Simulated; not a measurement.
Task: Name crystals whose computed values (the unnamed program at the PBEsol level (PAW)) fall in these windows: electron conductivity mass (mₑ) 0.83 to 0.97; B₀ by P(V) fit (GPa) 200 to 240.

Result: 

```
crystal                electron conductivity mass (mₑ)  B₀ by P(V) fit (GPa)
---------------------  -------------------------------  --------------------
NiO, nearly rock salt                             0.90                   222
```
Others may fit too.

Spin orders computed, not proven ground states: NiO, nearly rock salt antiferromagnetic. The cell was relaxed under the symmetry of its start. No Hubbard U is applied.

Potentials: the earlier of the program's two PAW sets. The files were generated under PBE; for other functionals the program regenerates the frozen cores, and for LDA and PBEsol the local potential too.
